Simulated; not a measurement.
HgSe:
```
CELL_PARAMETERS angstrom
      0.00000     3.09161     3.09161
      3.09161     0.00000     3.09161
      3.09161     3.09161     0.00000
ATOMIC_POSITIONS crystal
  Se 0.75000 0.75000 0.75000
  Hg 0.00000 0.00000 0.00000
```

Relaxed with r²SCAN. Special points in fractions of this cell's reciprocal vectors: Γ (0.000, 0.000, 0.000); X (0.500, 0.000, 0.500); U (0.625, 0.250, 0.625); K (0.375, 0.375, 0.750); L (0.500, 0.500, 0.500); W (0.500, 0.250, 0.750).

### Question
List the band energies nearest the Fermi level at these points for r²SCAN in a plane-wave PAW code.

### Answer
In eV from the Fermi level; about four levels below and three above (degenerate sets whole), none deeper than 8.9 eV; … stands for higher levels left out; points with the same levels are listed once.

| k | below | above |
|---|---|---|
| Γ | -0.70 -0.02 -0.02 -0.02 | … |
| X | -6.11 -4.95 -2.17 -2.17 | 2.97 3.40 8.74 |
| U | -5.97 -5.07 -2.72 -1.78 | 3.16 4.80 8.26 |
| L | -6.16 -5.28 -0.92 -0.92 | 1.39 6.71 6.71 |
| W | -5.90 -5.11 -2.55 -2.31 | 3.76 5.44 6.56 |

Space group F-43m (zinc blende). Symmetry was held in the r²SCAN relaxation; of distortions, only those at the zone centre were tested. The Fermi level of a semimetal is unsure by some 0.05 eV on such meshes. Spin–orbit coupling is left out wherever it is not named.

Potentials: the later of the program's two PAW sets.
